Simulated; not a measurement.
ScPdN₂ in space group R-3m (No. 166; Sc on 3b, Pd on 3a, N on 6c) under volume change, DFT-r²SCAN with PAW potentials, shape and atoms relaxed at each volume.

```tsv
V (Å³/atom)	E − E(relaxed) (meV/atom)	P (GPa)
12.424	49.3	13.91
12.834	20.8	8.57
13.244	4.9	3.98
13.653	0.0	0.00
14.063	4.5	-3.45
14.472	17.3	-6.44
14.882	37.2	-9.06
```

### Question
What does a third-order Birch–Murnaghan fit give for V₀, B₀ and B′?

### Answer
V₀ = 13.65 Å³/atom, B₀ = 123 GPa, B′ = 3.8.

The start of the workflow was typed in or built on a structure type; neither database checked (COD, Materials Project) lists it. Its standing as an ambient phase is unchecked. Symmetry was held in the r²SCAN relaxation; whether a distortion lowers the energy is not shown. No spin polarisation was allowed.

Potentials: the earlier of the program's two PAW sets. The files were generated under PBE; for other functionals the program regenerates the frozen cores, and for LDA and PBEsol the local potential too.
